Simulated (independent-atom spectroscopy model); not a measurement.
**Fe₂B: electron backscattering and penetration**

Material: Fe₂B, density 7.473 g/cm³ (from a cell in the Crystallography Open Database). Simulated by single-scattering Monte Carlo in a thick homogeneous target (6000 tracks per energy, so values carry statistical noise): Dirac partial-wave elastic cross sections of free atoms and continuous slowing down by the Joy-Luo formula, without straggling or secondary electrons. Tracks are followed down to 3 % of the beam energy or 100 eV, whichever is larger.

Beam tilt 70° from the normal.

```tsv
beam (keV)	backscatter coefficient	mean exit energy / beam energy	depth holding 99 % of tracks (nm)	median deposition depth (nm)	radius holding 90 % of exits (nm)
2	0.54	0.74	25	5.3	18
15	0.56	0.81	640	160	410
30	0.56	0.81	2000	540	1300
```

Run: 1.1 s of CPU time on 1 thread of Intel(R) Xeon(R) Processor @ 2.60GHz (shared host), peak memory 0.87 GiB.
